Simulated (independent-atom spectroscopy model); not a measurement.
X-ray fluorescence of Rb₂NaInCl₆

Material: Rb₂NaInCl₆, density 2.903 g/cm³ (from a DFT-relaxed cell). Calculated with the Sherman equation for a thick sample under monochromatic light: primary fluorescence only, ideal detector. Only a fixed set of main lines is modelled (Kα, Kβ; from Sc Lℓ, Lη, Lα, Lβ1-4,6,15, Lγ1-3; from Gd Mα and Mβ, which are rough), and Siegbahn partners within 80 eV are merged at their weighted mean. Lines under 1 keV or 0.3 % are left out.

Conditions: 17.479 keV photons, incidence 90°, take-off 30° from the surface.

| energy (keV) | assignment | relative intensity | depth (μm) |
| --- | --- | --- | --- |
| 13.375 | Rb Kα1,2 | 100.0 | 33 |
| 14.958 | Rb Kβ1,3 | 18.6 | 40 |
| 15.185 | Rb Kβ2 | 2.2 | 41 |

The depth is the 1/e sampling depth of each line in this geometry.

No peak is listed for Na, In, Cl: its lines are not excited, lie outside the range or fall under the cut.
